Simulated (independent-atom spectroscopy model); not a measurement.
Model calculation of the refractive index n = 1 − δ + i β from Henke atomic scattering factors, independent atoms; the tables cover 30 eV to 30 keV.

The intended calculation: ScIn₂, density 6.703 g/cm³, photon energy 524.9 eV.

Problem. This was typed. What does the program do?

```yaml
formula: ScIn2
density: 6.703   # g/cm3
photon_energy: 45000   # eV
```

Solution. It refuses the input: photon energy outside the tables. The typed 45000 eV is above 30 keV. The sound input gives δ = 1.340e-03 and β = 2.310e-03.
